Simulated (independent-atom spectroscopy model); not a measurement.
## X-ray reflectivity of AlAs / MgO

Model calculation of the specular X-ray reflectivity by Parratt recursion with Névot-Croce roughness and Henke factors; no beam divergence or background; θ is the grazing angle of incidence, not 2θ. Photon energy 8047.8 eV; layers from the top.

| layer | density (g/cm³) | thickness (nm) | roughness of its top (nm) |
| --- | --- | --- | --- |
| AlAs | 3.65 | 2.56 | 0.22 |
| MgO | 3.58 | substrate | 0.85 |

(θ (°), log₁₀ R): (0.100, -0.01), (0.150, -0.01), (0.200, -0.02), (0.250, -0.03), (0.300, -0.77), (0.350, -1.32), (0.400, -1.68), (0.450, -1.97), (0.500, -2.22), (0.550, -2.43), (0.600, -2.62), (0.650, -2.79), (0.700, -2.94), (0.750, -3.07), (0.800, -3.19), (0.850, -3.31), (0.900, -3.41), (0.950, -3.50), (1.000, -3.59), (1.050, -3.67), (1.100, -3.75), (1.150, -3.83), (1.200, -3.90), (1.250, -3.97), (1.300, -4.04), (1.350, -4.11), (1.400, -4.17), (1.450, -4.24), (1.500, -4.30), (1.550, -4.37), (1.600, -4.43), (1.650, -4.49), (1.700, -4.55), (1.750, -4.61), (1.800, -4.67), (1.850, -4.73), (1.900, -4.79), (1.950, -4.84), (2.000, -4.90), (2.050, -4.95)

The reflectivity stays below one half from 0.3° on. Away from its ends the grid shows no minima deeper than 0.02 in log₁₀ R, and log₁₀ R is -5.0 at 2.05°.
